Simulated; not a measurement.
The relaxed structure here is a generated cell of Te2Mo: the first start was made by placing the elements on the sites of a structure type, and the end was not matched to a known phase here, so it may be hypothetical. Known forms of Te2Mo include space group No. 194.

The end point of a relaxation of Te2Mo. Level of theory: PBEsol (plane waves to 420 eV, PAW, scalar-relativistic).

```cif
data_Mo4Te8
_chemical_formula_sum 'Te8 Mo4'
_space_group_name_H-M_alt 'P 1'
_space_group_IT_number 1
_cell_length_a 6.66625
_cell_length_b 6.66625
_cell_length_c 9.47666
_cell_angle_alpha 90.000
_cell_angle_beta 90.000
_cell_angle_gamma 128.979
loop_
_space_group_symop_operation_xyz
  'x, y, z'
loop_
_atom_site_label
_atom_site_type_symbol
_atom_site_fract_x
_atom_site_fract_y
_atom_site_fract_z
_atom_site_occupancy
Te1 Te 0.22051 0.77949 0.75000 1
Te2 Te 0.77949 0.22051 0.25000 1
Te3 Te 0.57236 0.57236 0.50000 1
Te4 Te 0.42764 0.42764 0.00000 1
Te5 Te 0.17921 0.97357 0.39564 1
Te6 Te 0.02643 0.82079 0.10436 1
Te7 Te 0.97357 0.17921 0.60436 1
Te8 Te 0.82079 0.02643 0.89564 1
Mo1 Mo 0.08255 0.49397 0.00187 1
Mo2 Mo 0.50603 0.91745 0.49813 1
Mo3 Mo 0.49397 0.08255 0.99813 1
Mo4 Mo 0.91745 0.50603 0.50187 1
```

Determine the symmetry and give the standard cell with its independent sites.

Space group C222₁ (No. 20); a = 5.7420 Å, b = 12.0327 Å, c = 9.4767 Å, α = 90.00°, β = 90.00°, γ = 90.00°

```json
[
 {"atom": "Te", "site": "4b", "symmetry": ".2.", "x": "0.0000", "y": "0.2205", "z": "0.7500"},
 {"atom": "Te", "site": "4a", "symmetry": "2..", "x": "0.5724", "y": "0.0000", "z": "0.0000"},
 {"atom": "Te", "site": "8c", "symmetry": "1", "x": "0.0764", "y": "0.1028", "z": "0.1044"},
 {"atom": "Mo", "site": "8c", "symmetry": "1", "x": "0.2117", "y": "0.2943", "z": "0.0019"}
]
```

Give the shortest distances between elements (the closest pairs, up to four, under 3.6 Å).

Mo–Te 2.60 Å; Te–Te 2.90 Å; Mo–Mo 3.06 Å.

The volume per atom comes out as 27.28 Å³ and the band gap comes out as zero (metallic). The density of states at the Fermi level is about 0.86 states/eV/atom (0.05 eV Fermi–Dirac broadening, 7×7×4 k-mesh).

The relaxed cell holds bonded Te–Te pairs (2.90 Å). No spin polarisation in the result. A magnetic state may lie lower.

The run could not lose the symmetry of its start, so the end can be a saddle point.
